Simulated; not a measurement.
PtS-type CmP

The computed numbers are results of PBEsol, scalar-relativistic (collinear spin) in a plane-wave PAW code at 420 eV, 8×8×6 k-mesh, Gaussian smearing of 0.05 eV. The datasets are the program's generated set soft_2.

```cif
data_structure
_symmetry_space_group_name_H-M 'P4_2/mmc'
_symmetry_Int_Tables_number 131
_cell_length_a 4.6894
_cell_length_b 4.6894
_cell_length_c 5.5636
_cell_angle_alpha 90.000
_cell_angle_beta 90.000
_cell_angle_gamma 90.000
_cell_volume 122.35
loop_
_atom_site_label
_atom_site_type_symbol
_atom_site_symmetry_multiplicity
_atom_site_Wyckoff_symbol
_atom_site_fract_x
_atom_site_fract_y
_atom_site_fract_z
_atom_site_occupancy
Cm1 Cm 2 c 0.00000 0.50000 0.00000 1
P1 P 2 e 0.00000 0.00000 0.25000 1
```

This is a trial structure: such lanthanide and actinide compounds mostly take the rock-salt structure.

Cell and atoms are those of this level's equilibrium.

The run used a cell of 4 atoms; the mesh refers to it.

* Volume: 30.59 Å³/atom
* Band gap: zero (metallic)
* Density of states at the Fermi level: 0.58 states/(eV·atom)
* Magnetic state: ferromagnetic (the only order tried)
* Site spin moments: Cm 6.54; P -0.06 μB
* Spin moment of the cell: 14.55 μB
* f electrons (orthogonalised atomic orbitals): Cm 7.23

Hund's first rule gives Cm³⁺ with 7 f electrons 7 unpaired spins, a spin moment of 7 μB; the run has 6.54 μB on Cm (atomic spheres) and 7.23 f electrons on orthogonalised orbitals. The moment is close to the ion's, so in this run the shell is localised and nearly fully polarised.

Formal charges Cm³⁺, P³⁻ leave Cm³⁺ with an open 5f⁷ shell. The run still finds no gap: within 0.1 eV of the Fermi level the projected states are 51 % Cm 6d, 20 % Cm 5f, 18 % P 3p.

Without a U the 5f levels of Cm lie too near the Fermi level, so their share of the states there, and what hangs on it, is overstated. Spin–orbit coupling, which matters for such heavy elements, is left out. The run wasn't fully tested for a lower electronic state. Site moments are of spin, integrated over atomic spheres. Only parallel moments were tried, so the real magnetic order may be another.

A run of the calculation behind this (4 atoms in its input, 2 SCF iterations) took 41 s of wall time on 4 threads (processor not recorded). The command was `dft run input.yaml --threads 4 --pin off --max-ram 4096MiB --backend cpu --events-out ev --progress --plain --runs-dir out`. The program was a development build.
